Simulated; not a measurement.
**La2TeS2: settings compared**

Run with:

```bash
dft run input.yaml --threads 1 --pin off --max-ram 2560MiB --backend cpu --events-out ev --progress --plain --runs-dir out
```

Input:

```yaml
crystal:
  lattice:
    - [0.0, 4.489711, 0.0]
    - [4.489711, 0.0, 0.0]
    - [2.244855, 2.244855, -7.130224]
  atoms:
    - { symbol: Te, position: [0.0, 0.0, 0.0] }
    - { symbol: S, position: [0.25, 0.75, 0.5] }
    - { symbol: S, position: [0.75, 0.25, 0.5] }
    - { symbol: La, position: [0.34175, 0.34175, 0.3165] }
    - { symbol: La, position: [0.65825, 0.65825, 0.6835] }
  symmetry: { tolerance: 0.0003 }
kpoints:
  mp_grid: { grid: [4, 4, 4], shift: [0, 0, 0] }
magnetization:
  spin_polarized: false
scf:
  occupations: { method: cold, width: 0.0558 }
hamiltonian:
  pseudopotentials: { kind: paw }
  xc: pbesol
basis:
  ecutwfc: 420
output:
  forces: true
  stress: true
  eigenvalues: true
```

Origin of the cell: a known structure type with other elements, at an estimated volume, so it need not be a known compound.

Output of this run (shortened):

```
Pseudopotentials: kind: paw
Pseudopotential: Te, paw, valence charge 16, recommended cutoff 420 eV (normal), Te.paw
Pseudopotential: S, paw, valence charge 6, recommended cutoff 420 eV (normal), S.paw
Pseudopotential: La, paw, valence charge 11, recommended cutoff 420 eV (normal), La.paw
Functional definition: PBEsol
  exchange = pbesol_x
  correlation = pbesol_c
Crystal: 5 atoms, lattice volume = 143.728 Å³
Basis set: ecut = 420 eV, 2791 PW (Γ), exchange–correlation on 64×64×108 points (8 copies of the dense FFT grid, shifted against one another)
Bands: 30, of which v1, the nominal top of the filled ones, is band 25 counted from 1 (24 counted from 0)
Symmetry: 16 space group operations
Space group: I4/mmm (ITA 139), of the structure as read, at distance tolerance 1.6e-3 Å
k-points: 13 of 64
[… 8 lines left out …]
Initial density: superposition of atomic densities (neutral atoms: chi_scale 0, normalization atom), corrected by the library's trained network
Functional: x = pbesol(κ = 0.804, μ = 0.123457), c = pbesol(β = 0.046)
SCF iter   1: F=—  HF=-21001.911136 eV  Δρ=5.13e-3  dr2=4.17e-2
SCF iter   2: F=—  HF=-21001.902059 eV  S|Δr|=    0.00e0  Δρ=2.47e-3  dr2=6.95e-3  defer=13
SCF iter   3: F=—  HF=-21001.903320 eV  S|Δr|=    0.00e0  Δρ=7.34e-4  dr2=8.30e-4
SCF iter   4: F=—  HF=-21001.903569 eV  S|Δr|=    0.00e0  Δρ=1.63e-4  dr2=5.17e-5
SCF iter   5: F=—  HF=-21001.903599 eV  S|Δr|=    0.00e0  Δρ=4.43e-5  dr2=3.64e-6
SCF iter   6: F=—  HF=-21001.903600 eV  S|Δr|=    0.00e0  Δρ=1.36e-5  dr2=2.94e-7
SCF iter   7: F=-21001.903600 eV  HF=-21001.903600 eV  S|Δr|=    0.00e0  Δρ=2.32e-6  dr2=1.10e-8
SCF 1 converged in 7 iterations: F = -21001.903600 eV  dr2 = 1.10e-8
SCF converged after 7 iterations
Stability not checked: this state was not tested for a lower state beside it, because cold or Methfessel-Paxton smearing, or corrected tetrahedra, fill the levels in a way that the test cannot read (fill_not_monotonic; […]
Free energy (F): -21001.903600 eV
Harris-Foulkes:  -21001.903600 eV  (|F-HF|=5.06e-9)
Internal energy: -21001.903600 eV  (E = F + TS)
E sigma→0 (E₀):  -21001.903600 eV
Fermi energy:    9.374057 eV
--- Per-component energies (eV) ---
  E_band       = -347.446368
  E_kinetic    = 793.829456
  E_local      = -2397.487045  (includes V_loc(G=0)·N_el)
  E_nonlocal   = -52.202651
  E_hartree    = 1206.897316
  E_xc         = -598.174705
  E_vxc        = -581.012593  (∫ρ·V_xc dr)
  E_paw        = -16414.117102  (= ΣΔE_a)
  E_vpaw       = -524.366848  (= ΣTr[D̂ρ^β])
  E_aug_tail   = -0.000191  (compensation charges beyond the density's cutoff)
  E_ewald      = -3541.486409
  E_core_change = 0.837733  (= ΣΔE_core)
  E_smearing   = 0.000000  (= −TS)
  Σ components = -21001.903600   (vs F -21001.903600, Δ=0.00e0)
--- Forces (eV/Å), atoms counted from 1 ---
  atom   1  Te    -0.000000     0.000000     0.000000
  atom   2  S     -0.000000     0.000000    -0.000000
  atom   3  S      0.000000    -0.000000     0.000000
  atom   4  La     0.000000     0.000000     3.860411
  atom   5  La    -0.000000    -0.000000    -3.860411
  max |Σ_I F_I| component: 4.44e-16 eV/Å
--- Stress (GPa, compression-positive) ---
       10.731999      -0.000000      -0.000000
       -0.000000      10.731999      -0.000000
       -0.000000      -0.000000       5.190086
  P = ⅓ Tr σ = 8.8847 GPa (88.847 kbar)
```

The same input was run again with these changes:

1. `basis.ecutwfc` 420 → "600 eV"; `scf.n_extra_bands` default → 2
2. `kpoints.mp_grid.grid` [4, 4, 4] → [3, 3, 3]
3. `scf.eigensolver.kind` default → davidson; `hamiltonian.xc` pbesol → rpbe
4. `scf.occupations.width` 0.0558 → default; `scf.occupations.method` cold → tetrahedron; `scf.algorithm` default → direct_min

```tsv
run	end	SCF iterations	P (GPa)	max force component (eV/Å)	moment (μB)	ΔE(σ→0) (meV/atom)
base	converged	7	8.88	3.860	–	0
1	converged	7	8.88	3.860	–	-0.47
2	converged	7	9.10	3.956	–	20.42
3	converged	9	13.48	4.292	–	–
4	input refused	0	–	–	–	–
```

Energies are compared only where functional, datasets, charge and starting cell are the same.

Not properties of the system: run 2 (too coarse or loose: `kpoints.mp_grid.grid` = [3, 3, 3]).

Caveats of the base run: no spin-orbit coupling, though heavy elements are present.

Run 3: forces of this functional can be a tenth off on datasets made under PBE.

The base run took 4 s on 1 thread of Intel(R) Xeon(R) 6975P-C (Granite Rapids) (shared host), peak memory 0.46 GiB, from the program's own first density.
